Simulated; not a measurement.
Ta$_{3}$N$_{5}$:
```yaml
crystal:
  lattice:
    - [1.95083, -5.15255, 0.00000]
    - [1.95083, 5.15255, 0.00000]
    - [0.00000, 0.00000, 10.33940]
  atoms:
    - { symbol: Ta, position: [0.19772, 0.80228, 0.25000] }
    - { symbol: Ta, position: [0.80228, 0.19772, 0.75000] }
    - { symbol: Ta, position: [0.86660, 0.13340, 0.44052] }
    - { symbol: Ta, position: [0.13340, 0.86660, 0.55948] }
    - { symbol: Ta, position: [0.13340, 0.86660, 0.94052] }
    - { symbol: Ta, position: [0.86660, 0.13340, 0.05948] }
    - { symbol: N, position: [0.04692, 0.95308, 0.38073] }
    - { symbol: N, position: [0.95308, 0.04692, 0.61927] }
    - { symbol: N, position: [0.95308, 0.04692, 0.88073] }
    - { symbol: N, position: [0.04692, 0.95308, 0.11927] }
    - { symbol: N, position: [0.69142, 0.30858, 0.57390] }
    - { symbol: N, position: [0.30858, 0.69142, 0.42610] }
    - { symbol: N, position: [0.30858, 0.69142, 0.07390] }
    - { symbol: N, position: [0.69142, 0.30858, 0.92610] }
    - { symbol: N, position: [0.23673, 0.76327, 0.75000] }
    - { symbol: N, position: [0.76327, 0.23673, 0.25000] }
```

This is the PBE-relaxed structure. x, y and z are the axes in which the lattice vectors are written.

Q: All from PBE in a plane-wave PAW code, unless another level is named. Predict the band gap.

A: 1.24 eV (indirect).

Q: What about the formation energy from the elements (no fitted shifts)?

A: -1.03 eV/atom.

Q: Give the smallest direct gap on the standard path.

A: 1.49 eV.

Q: What about the conduction-band minimum?

A: at Y (k = 0.500, 0.500, 0.000).

Space group Cmcm. The first step of the workflow began from a Materials Project structure, measured or hypothetical; the Crystallography Open Database files this formula in space group No. 63, but the cells were not matched. Its standing as an ambient phase is unchecked. Symmetry was held in the PBE relaxation; whether a distortion lowers the energy is not shown. The run is not spin-polarised. The references are the lowest solids computed at this level, not always the standard phases (solids in place of the gases). Scalar-relativistic: spin–orbit coupling is off unless named, which matters more the heavier the elements.

Potentials: the later of the program's two PAW sets.
